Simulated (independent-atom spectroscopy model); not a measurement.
# Angle-resolved photoemission from 0.78 nm LiF on SiO₂

Simulated: angle-resolved photoelectron peak ratio of a uniform film on a substrate, with effective attenuation lengths from TPP-2M inelastic mean free paths (nominal band gaps) corrected for elastic scattering by the single-scattering albedo, Dirac-Hartree-Slater cross sections, magic-angle geometry in the dipole approximation. Angles are from the surface normal. Film LiF (2.46 g/cm³) on SiO₂ (2.2 g/cm³), photon energy 1253.6 eV, peaks F 1s (film) and O 1s (substrate).

Attenuation lengths: 2.26 nm for the film peak in the film, 2.76 nm for the substrate peak in the film and 2.05 nm in the substrate.

The ratio is R = R∞·[1 − exp(−d/(L_f cos θ))]/exp(−d/(L_s cos θ)), with L_f and L_s the first two lengths and R∞ = 2.151 the ratio of the bulk signals, which holds the third.

```csv
emission angle (°),film/substrate ratio
0,0.831
10,0.846
20,0.892
30,0.978
40,1.13
45,1.24
50,1.38
55,1.59
```
